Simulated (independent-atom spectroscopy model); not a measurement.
**Zr₁₁Os₄: photoelectron survey**

Material: Zr₁₁Os₄, density 9.57 g/cm³ (from a DFT-relaxed cell). Simulated without chemical shifts from Dirac-Slater cross sections, dipole angular factors and TPP-2M paths; analyser transmission is flat. The TPP-2M gap parameter is set to 0, which shortens the paths if the solid is an insulator. At this photon energy non-dipole terms are ignored and TPP-2M is extrapolated. Listed are full shells bound by more than 14 eV, with kinetic energy above 150 eV and area above 1 % of the strongest (a doublet is listed only if both partners pass the cuts on binding and kinetic energy, and then whole if its stronger partner passes 1 %); Auger lines and the 2s levels of N, O and F are left out, and shallow levels are bands in real solids.

Conditions: photon energy 5414.7 eV, 54.7° between source and analyser.

```tsv
binding energy (eV)	assignment	relative intensity
27.1	Zr 4p3/2	2.8
28.5	Zr 4p1/2	1.5
44.5	Os 5p3/2	2.8
50.6	Zr 4s	2.8
50.7	Os 4f7/2	2.2
53.4	Os 4f5/2	1.8
58.0	Os 5p1/2	1.6
84.0	Os 5s	1.6
178.8	Zr 3d5/2	4.1
181.1	Zr 3d3/2	2.9
278.5	Os 4d5/2	15.4
293.1	Os 4d3/2	11.4
329.8	Zr 3p3/2	20.1
343.5	Zr 3p1/2	11.0
430.3	Zr 3s	16.0
470.7	Os 4p3/2	16.7
549.1	Os 4p1/2	8.9
658.2	Os 4s	7.3
1960.0	Os 3d5/2	62.4
2031.0	Os 3d3/2	45.2
2223.0	Zr 2p3/2	100.0
2307.0	Zr 2p1/2	54.0
2457.0	Os 3p3/2	47.8
2532.0	Zr 2s	56.5
2792.0	Os 3p1/2	22.1
3049.0	Os 3s	14.4
```
